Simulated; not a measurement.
The relaxed structure here is a generated cell of Pb: the first start was made by placing the elements on the sites of a structure type, and the end was not matched to a known phase here, so it may be hypothetical. Known forms of Pb include space group No. 225.

One stationary structure of Pb. Level of theory: r2SCAN (plane waves to 500 eV, PAW, scalar-relativistic).

```cif
data_Pb
_chemical_formula_sum 'Pb1'
_space_group_name_H-M_alt 'P 1'
_space_group_IT_number 1
_cell_length_a 3.21424
_cell_length_b 3.21424
_cell_length_c 3.21424
_cell_angle_alpha 91.507
_cell_angle_beta 91.507
_cell_angle_gamma 91.507
loop_
_space_group_symop_operation_xyz
  'x, y, z'
loop_
_atom_site_label
_atom_site_type_symbol
_atom_site_fract_x
_atom_site_fract_y
_atom_site_fract_z
_atom_site_occupancy
Pb1 Pb 0.50000 0.50000 0.50000 1
```

Problem. Determine the symmetry and give the standard cell with its independent sites.

Solution. Space group R-3m, hexagonal axes (No. 166); a = 4.6050 Å, b = 4.6050 Å, c = 5.4189 Å, α = 90.00°, β = 90.00°, γ = 120.00°

| atom | site | symmetry | x | y | z |
|---|---|---|---|---|---|
| Pb | 3b | -3m | 0.0000 | 0.0000 | 0.5000 |

Problem. Give the shortest distances between elements (the closest pairs, up to four, under 3.6 Å).

Solution. Pb–Pb 3.21 Å.

The volume per atom is 33.17 Å³ and the density is 10.37 g/cm³. The band gap is zero (metallic). The density of states at the Fermi level is about 0.53 states/eV/atom (0.05 eV Fermi–Dirac broadening, 14×14×14 k-mesh).

No spin polarisation in the result.

The run could not lose the symmetry of its start: the end is stationary, and may be a saddle point rather than a minimum.
